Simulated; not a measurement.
# Defects on Si sites of SiO2

Host: SiO2 (quartz type, P3_121), a cell from the COD. Each run holds one defect in a supercell and relaxes the ions at the host's lattice; DFT with the program (plane waves and PAW, scalar-relativistic, PBE). Charged cells have a uniform background.

(1) How do the neighbours respond to each defect?

Answers

(1) 

```
   defect  cell charge  atoms in the cell  neighbours in the host (Å)  after relaxing (Å)  change (%)  gap on the mesh (eV)
 B for Si           -1                 54                 4 O at 1.61                1.48        -8.2                   5.2
 C for Si            0                 54                 4 O at 1.61                1.40       -13.1                   5.9
Al for Si           -1                 54                 4 O at 1.61                1.73        +7.7                   5.6
 P for Si           +1                 54                 4 O at 1.61                1.54        -4.2                   5.9
Ga for Si           -1                 54                 4 O at 1.61                1.81       +12.6                   5.5
```

The neighbours move outwards for Al for Si (-1) and Ga for Si (-1). They move inwards for B for Si (-1), C for Si and P for Si (+1). The widest shell is that of Ga for Si (-1) (+12.6 %), the tightest that of C for Si (-13.1 %). Over the substituted atoms the rank correlation of the mean distance with the covalent radius of the new atom is 1.00; the charge of the cells differs too.

The perfect cells hold 54 atoms, so the defects feel their images. The calculated pressure of the neutral cells reaches 5 GPa. The atoms started on their sites, so minima off the site may be missed. Runs in which the defect rebuilt its surroundings (a neighbour moved by more than 0.75 Å, or the shell split) are left out, so the table shows the tamer cases.

Time and hardware: 5 timed runs behind this (inputs of 54 atoms) needed 54 s to 5.9 min of wall time each (median 2 min), on 4 threads of various AMD EPYC and Intel Xeon processors. Launch command: `dft run input.yaml --threads 4 --pin off --max-ram 8192MiB --backend cpu --events-out ev --progress --plain --runs-dir out`. The machines were shared, so the times are rough. The program was a development build.
